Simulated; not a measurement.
The following input was run with an electronic-structure code.

```yaml
crystal:
  lattice:
    - [6.8164059888, 0.0, 0.0]
    - [-3.4082029944, 5.9031807488, 0.0]
    - [0.0, 0.0, 3.29865705]
  atoms:
    - { symbol: Nb, position: [0.3585055745, 0.3631474983, 0.57527912] }
    - { symbol: Nb, position: [0.59814625, 0.0, 0.5] }
    - { symbol: Nb, position: [0.0, 0.59814625, 0.5] }
    - { symbol: Si, position: [0.6666666667, 0.3333333333, 0.0] }
    - { symbol: Si, position: [0.3333333333, 0.6666666667, 0.0] }
    - { symbol: Si, position: [0.0, 0.0, 0.5] }
    - { symbol: Re, position: [0.74144103, 0.74144103, 0.0] }
    - { symbol: Re, position: [0.25855897, 0.0, 0.0] }
    - { symbol: Re, position: [0.0, 0.25855897, 0.0] }
basis:
  ecutwfc: 420
kpoints:
  mp_grid: { grid: [6, 6, 10] }
hamiltonian:
  xc: pbe
scf:
  occupations: { method: gaussian, width: 0.1 }
output:
  forces: true
  stress: true
  eigenvalues: true
  populations: true
```

Command:
```bash
dft run input.yaml --threads 2 --pin off --max-ram 3584MiB --backend cpu --events-out ev --progress --plain --runs-dir out
```

Theory: DFT PBE, scalar-relativistic, plane waves, PAW.

From the run's log, abridged (iterations and final results):

```
SCF iter   1: F=—  HF=-48172.254503 eV  |F-HF|=—  |Δ(HF+E_count)|=         —  Δρ=5.67e-3  dr2=3.72e-2  ethr=1.77e-3  ⟨swp⟩=6.1  Hψ=38073  notcnv=0
SCF iter   2: F=—  HF=-48172.252003 eV  |F-HF|=—  |Δ(HF+E_count)|=   2.50e-3  Δρ=3.19e-3  dr2=1.17e-2  ethr=3.87e-5  ⟨swp⟩=1.7  Hψ=12574  notcnv=0
SCF iter   3: F=—  HF=-48172.250957 eV  |F-HF|=—  |Δ(HF+E_count)|=   1.05e-3  Δρ=4.02e-4  dr2=3.30e-4  ethr=1.22e-5  ⟨swp⟩=2.0  Hψ=14509  notcnv=0
SCF iter   4: F=—  HF=-48172.250912 eV  |F-HF|=—  |Δ(HF+E_count)|=   4.53e-5  Δρ=7.66e-5  dr2=1.13e-5  ethr=3.43e-7  ⟨swp⟩=2.0  Hψ=14259  notcnv=0
SCF iter   5: F=—  HF=-48172.250905 eV  |F-HF|=—  |Δ(HF+E_count)|=   7.53e-6  Δρ=2.31e-5  dr2=1.11e-6  ethr=1.18e-8  ⟨swp⟩=2.0  Hψ=14300  notcnv=0
SCF iter   6: F=-48172.250904 eV  HF=-48172.250904 eV  |F-HF|=3.43e-8  |Δ(HF+E_count)|=   1.92e-7  Δρ=4.32e-6  dr2=5.18e-8  ethr=1.04e-10  ⟨swp⟩=7.7  Hψ=44397  notcnv=0
SCF 1 converged in 6 iterations: F = -48172.250904 eV  dr2 = 5.18e-8
SCF converged after 6 iterations
Free energy (F): -48172.250904 eV
Harris-Foulkes:  -48172.250904 eV  (|F-HF|=3.43e-8)
Internal energy: -48172.225649 eV  (E = F + TS)
E sigma→0 (E₀):  -48172.238277 eV
Entropy (-TS):   -0.025255 eV (-2.806 meV/atom)
Fermi energy:    19.382658 eV
--- Per-component energies (eV) ---
  E_band       = -480.169144
  E_kinetic    = 2951.746112
  E_local      = -5428.241993  (includes V_loc(G=0)·N_el)
  E_nonlocal   = 582.342140
  E_hartree    = 1939.995293
  E_xc         = -1914.717958
  E_vxc        = -1705.762956  (∫ρ·V_xc dr)
  E_paw        = -36736.316141  (= ΣΔE_a)
  E_vpaw       = -760.246089  (= ΣTr[D̂ρ^β])
  E_aug_tail   = -0.000177  (compensation charges beyond the density's cutoff)
  E_ewald      = -9567.032925
  E_smearing   = -0.025255  (= −TS)
--- Forces (eV/Å), atoms counted from 1 ---
  atom   1  Nb     2.40163178     3.47984944    -2.01355591
  atom   2  Nb    -0.41683094     0.16697252     0.08230338
  atom   3  Nb     0.35929966    -0.25889954     0.07639963
  atom   4  Si    -0.21357335     0.31941522     0.52399700
  atom   5  Si     0.25658870     0.18156368     0.62293095
  atom   6  Si    -1.07422832    -1.95798394    -0.06563705
  atom   7  Re    -0.41818297    -0.67956122     0.04960027
  atom   8  Re     0.16637743    -0.87183155     0.33476084
  atom   9  Re    -1.06109551    -0.37955369     0.38920142
--- Stress (GPa, compression-positive) ---
       10.283779       1.113180      -0.666844
        1.113180      11.506391      -0.530033
       -0.666844      -0.530034       5.620605
  P = ⅓ Tr σ = 9.1369 GPa (91.369 kbar)
--- Band table (eV; the first three rows and the last of 184) ---
  k-point 0: bands = ["-60.8211", "-60.8028", "-60.5766", "-35.9400", "-35.9337", "-35.8513", "-22.9000", "-22.8104", "-22.7818", "-22.7702", "-22.7337", "-22.6949", "-22.5326", "-22.4870", "-22.4811", "-12.1625", "-12.1120", "-12.0932", "-12.0408", "-12.0284", "-12.0039", "-11.9001", "-11.8957", "-11.8106", "7.4956", "9.5892", "10.4035", "12.6705", "12.8727", "13.7367", "13.8288", "14.2205", "14.5752", "14.8234", "14.8800", "15.6286", "15.7796", "16.1247", "16.3345", "16.7799", "16.8312", "17.0846", "17.3115", "17.6442", "18.0557", "18.7301", "18.8130", "18.9567", "19.4188", "19.6062", "19.9919", "20.1264", "20.5351", "20.6203", "20.7383", "20.8659", "20.9262", "21.2937"]
  k-point 1: bands = ["-60.8208", "-60.8025", "-60.5763", "-35.9381", "-35.9317", "-35.8494", "-22.8988", "-22.8203", "-22.7919", "-22.7701", "-22.7337", "-22.6940", "-22.5318", "-22.4970", "-22.4801", "-12.1601", "-12.1068", "-12.0889", "-12.0395", "-12.0269", "-12.0030", "-11.9273", "-11.9204", "-11.8355", "7.6511", "9.6773", "10.4279", "12.8200", "13.0061", "13.8926", "13.9357", "14.2680", "14.5382", "14.7871", "14.8404", "15.5132", "15.6491", "15.9896", "16.2434", "16.4577", "16.5750", "17.2999", "17.3327", "17.5966", "17.7992", "18.4802", "19.0507", "19.0778", "19.1940", "19.7870", "19.8801", "20.1478", "20.5802", "20.6339", "20.7323", "20.9192", "21.0876", "21.4452"]
  k-point 2: bands = ["-60.8200", "-60.8017", "-60.5755", "-35.9332", "-35.9265", "-35.8443", "-22.8956", "-22.8465", "-22.8193", "-22.7689", "-22.7334", "-22.6913", "-22.5324", "-22.5205", "-22.4774", "-12.1537", "-12.0932", "-12.0778", "-12.0371", "-12.0232", "-12.0029", "-11.9967", "-11.9822", "-11.8994", "8.0944", "9.9176", "10.4919", "13.1783", "13.3211", "13.9205", "14.2434", "14.2719", "14.4723", "14.6831", "14.7481", "15.4515", "15.6303", "15.7115", "16.0222", "16.0709", "16.3638", "17.0942", "17.2156", "17.4327", "17.5777", "18.0147", "18.3619", "19.3972", "19.9019", "20.0095", "20.2098", "20.3018", "20.5331", "20.6668", "20.7062", "21.1937", "21.2381", "21.6022"]
  k-point 183: bands = ["-60.8179", "-60.7997", "-60.5735", "-35.9198", "-35.9130", "-35.8310", "-22.9203", "-22.8891", "-22.8843", "-22.7636", "-22.7339", "-22.6832", "-22.5946", "-22.5210", "-22.4711", "-12.1743", "-12.1601", "-12.1196", "-12.0770", "-12.0719", "-12.0338", "-12.0248", "-12.0097", "-11.9967", "9.7731", "10.4002", "10.8317", "11.7399", "13.2828", "13.4739", "14.4379", "14.5738", "14.8999", "15.0747", "15.2743", "15.6219", "15.6321", "15.7057", "16.3172", "16.4946", "16.5779", "16.6354", "16.8457", "17.1914", "17.3490", "17.5617", "17.7279", "18.9686", "19.9020", "20.2713", "20.4072", "20.6477", "20.8587", "20.9691", "21.7758", "21.8211", "21.9739", "22.1117"]
--- Löwdin populations: 9 sites ---
  site symbol q [e]
     0     Nb     12.9173
     1     Nb     12.9140
     2     Nb     12.9136
     3     Si      4.1311
     4     Si      4.1237
     5     Si      4.0634
     6     Re     14.7505
     7     Re     14.7084
     8     Re     14.7030
  spilling = 0.008074 (of n_electrons = 96.000000)
```

The run converged.

It took 40 s on 2 threads of Intel(R) Xeon(R) 6975P-C (Granite Rapids), with other jobs on the host, peak memory 1.2 GiB.

Spin–orbit coupling is left out, which can shift energies with elements as heavy as these.